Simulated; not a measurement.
A starting guess for NbAs:

```
CELL_PARAMETERS angstrom
     -1.72500     1.72500     5.84000
      1.72500    -1.72500     5.84000
      1.72500     1.72500    -5.84000
ATOMIC_POSITIONS crystal
  Nb 0.50000 0.50000 0.00000
  Nb 0.25000 0.75000 0.50000
  As 0.91600 0.91600 0.00000
  As 0.66600 0.16600 0.50000
```

Q: What pressure and largest force component does the unnamed program at the LDA level (PAW) find here?

A: -5.4 GPa and 0.27 eV/Å.

Q: Cell and atoms are relaxed under the start's symmetry. What changes?

A: The volume shrinks by 3.1 % and the energy changes by -11 meV/atom; space group I4_1md. Structure at the end of this first relaxation, on a coarse k-mesh:
```
CELL_PARAMETERS angstrom
     -1.70875     1.70875     5.76672
      1.70875    -1.70875     5.76672
      1.70875     1.70875    -5.76672
ATOMIC_POSITIONS crystal
  Nb 0.49878 0.49878 0.00000
  Nb 0.24878 0.74878 0.50000
  As 0.91722 0.91722 0.00000
  As 0.66722 0.16722 0.50000
```

The LDA relaxation kept the symmetry of its start. No spin polarisation was allowed.

Potentials: the later of the program's two PAW sets.
